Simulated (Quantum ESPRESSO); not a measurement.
Field gradients of K3ScF6 from a PBE PAW density (pw.x of a modified build of Quantum ESPRESSO, JTH datasets) with the all-electron reconstruction of Petrilli and co-workers. The input of pw.x:

```
&CONTROL
  calculation = 'scf'
  prefix = 'x'
  pseudo_dir = './pseudo'
  outdir = './out'
  tprnfor = .true.
/
&SYSTEM
  ibrav = 0
  nat = 10
  ntyp = 3
  ecutwfc = 45
  ecutrho = 180
  occupations = 'fixed'
  nbnd = 44
/
&ELECTRONS
  conv_thr = 1e-11
/
ATOMIC_SPECIES
K 39.098 K.GGA_PBE-JTH.UPF
Sc 44.956 Sc.GGA_PBE-JTH.UPF
F 18.998 F.GGA_PBE-JTH.UPF
CELL_PARAMETERS angstrom
    0.000000000000     4.476635000000     4.476635000000
    4.476635000000     0.000000000000     4.476635000000
    4.476635000000     4.476635000000     0.000000000000
ATOMIC_POSITIONS crystal
K      0.750000000000     0.750000000000     0.750000000000
K      0.250000000000     0.250000000000     0.250000000000
K      0.500000000000     0.500000000000     0.500000000000
Sc    -0.000000000000     0.000000000000     0.000000000000
F      0.775430000000     0.224570000000     0.224570000000
F      0.224570000000     0.775430000000     0.775430000000
F      0.224570000000     0.775430000000     0.224570000000
F      0.775430000000     0.224570000000     0.775430000000
F      0.224570000000     0.224570000000     0.775430000000
F      0.775430000000     0.775430000000     0.224570000000
K_POINTS automatic
5 5 5 0 0 0
```
Geometry: a computed entry of the Materials Project; it was not checked against measured cells. It is K3ScF6 in Fm-3m; whether this form has been observed was not checked. Stability against distortions was not tested. The run has no spin polarisation.

Vzz is the sum of three terms, each taken along its main axis: the smooth valence density, the ions (nucleus and frozen core) with the augmentation charges of all other spheres, and the all-electron minus smooth density in the atom's own sphere. The split hangs on the datasets.  Cores are frozen. Against all-electron runs on small test molecules, this scheme's |Vzz| missed by −6 to +4 % (−29 % in KF) on F.

```json
[
 {"site": "F (atoms 5, 6, 7, 8, 9, 10)", "smooth valence density": "-0.355", "ions and other spheres": "0.387", "own sphere": "[?]", "Vzz (a.u.)": "[?]"}
]
```

**Question.** What belongs in the gaps?

**Answer.** 
- F (atoms 5, 6, 7, 8, 9, 10), own sphere: 0.055
- F (atoms 5, 6, 7, 8, 9, 10), Vzz (a.u.): 0.086
